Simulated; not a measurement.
The relaxed structure here is a generated cell of Cr: the first start was made by placing the elements on the sites of a structure type, and the end was not matched to a known phase here, so it may be hypothetical. Known forms of Cr include space group No. 229.

A relaxed structure of Cr. The numbers are results of PBEsol (plane waves to 420 eV, PAW, scalar-relativistic), not measurements.

```cif
data_Cr
_chemical_formula_sum 'Cr1'
_space_group_name_H-M_alt 'P 1'
_space_group_IT_number 1
_cell_length_a 2.54776
_cell_length_b 2.54776
_cell_length_c 2.20405
_cell_angle_alpha 90.000
_cell_angle_beta 90.000
_cell_angle_gamma 124.201
loop_
_space_group_symop_operation_xyz
  'x, y, z'
loop_
_atom_site_label
_atom_site_type_symbol
_atom_site_fract_x
_atom_site_fract_y
_atom_site_fract_z
_atom_site_occupancy
Cr1 Cr 0.00000 0.00000 0.00000 1
```

Question: Find the space group and the Wyckoff positions (tolerance 0.01 Å).

Answer: Space group Cmmm (No. 65); a = 2.384 Å, b = 4.503 Å, c = 2.204 Å, α = β = γ = 90.00°

```csv
atom,site,symmetry,x,y,z
Cr,2a,mmm,0.0000,0.0000,0.0000
```

Question: Give the shortest distances between elements (the closest pairs, up to four, under 3.6 Å).

Answer: Cr–Cr 2.20 Å.

| Quantity | Value |
|---|---|
| Volume per atom | 11.83 Å³ |
| Density | 7.30 g/cm³ |
| Band gap | no gap (metallic) |
| Density of states at the Fermi level | about 1.3 states/eV/atom (0.05 eV Fermi–Dirac broadening, 22×22×21 k-mesh) |

No spin polarisation in the result. A magnetic state may lie lower.

The run could not lose the symmetry of its start: the end is stationary, and may be a saddle point rather than a minimum.

It was reached from a disturbed copy of a Pm-3m (No. 221) cell (simple cubic type), against which it lies -0.30 eV/atom.
